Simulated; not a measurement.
Input:

Starting cell, Mg$_{3}$Sb$_{2}$ (A-La2O3 type, space group P-3m1):

```
CELL_PARAMETERS angstrom
      4.59592     0.00000     0.00000
     -2.29796     3.98018     0.00000
      0.00000     0.00000     7.27158
ATOMIC_POSITIONS crystal
  Sb 0.33333 0.66667 0.22580
  Sb 0.66667 0.33333 0.77420
  Mg 0.00000 0.00000 0.00000
  Mg 0.33333 0.66667 0.63237
  Mg 0.66667 0.33333 0.36763
```

In each cell atom 1 (Sb, nearest neighbour Mg at 2.847 Å; its periodic images, 4.6 Å or more away, move with it) moves by s·(0.577, 0.577, 0.577) (along Cartesian [111]), the rest being held.

These are PBE (plane waves to 420 eV, PAW, scalar-relativistic) values and carry that method's errors. k mesh 10×10×5 (Γ-centred), Fermi-Dirac smearing 0.05 eV. E stands for the smeared free energy. Mg3Sb2 was relaxed with its symmetry unable to fall. Spin-orbit coupling is left out, though Sb is heavy. ΔE is measured from the undisplaced structure.

The scan covers s from -0.280 to 0.280 Å in 11 points.

Question: Is the energy the same for displacements of ±0.280 Å, and if not, which side lies higher?

Answer: Not even: the positive side lies higher at ±0.280 Å. With its periodic images moving along, the atom's site symmetry in this cell is 3m..

Question: What is the force constant k = d²E/ds² of this move at s = 0?

Answer: 4.02 eV/Å².

(For displaced atoms, the force is minus the slope of the energy, and its curvature is a force constant, which sets phonon frequencies.)
